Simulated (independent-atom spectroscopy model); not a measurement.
Line intensities are computed for a thin foil, without absorption or detector efficiency. Only a fixed set of main lines is modelled (Kα, Kβ; from Sc Lℓ, Lη, Lα, Lβ1-4,6,15, Lγ1-3; from Gd Mα and Mβ, which are rough), and Siegbahn partners within 80 eV are merged at their weighted mean. Lines under 0.5 % are left out. Conditions: 200 keV beam, spectrum up to 20 keV.

Question: Which composition gives this spectrum?

| energy (keV) | relative intensity |
| --- | --- |
| 1.740 | 46.2 |
| 1.836 | 1.3 |
| 2.307 | 100.0 |
| 2.464 | 6.2 |

In this model the signal per atom, relative to the largest, is 0.923 for the peak at 1.740, 1.00 for the peak at 2.307.

A. SiS₂
B. Si₃S₂
C. Si₂S
D. Si₂S₃

Answer: A. Assignments: 1.740 Si Kα1,2, 1.836 Si Kβ1,3, 2.307 S Kα1,2, 2.464 S Kβ1,3. Intensity over signal per atom gives Si 46.2/0.923 ≈ 50, S 100.0/1.00 ≈ 100, in the ratio 1 : 2.
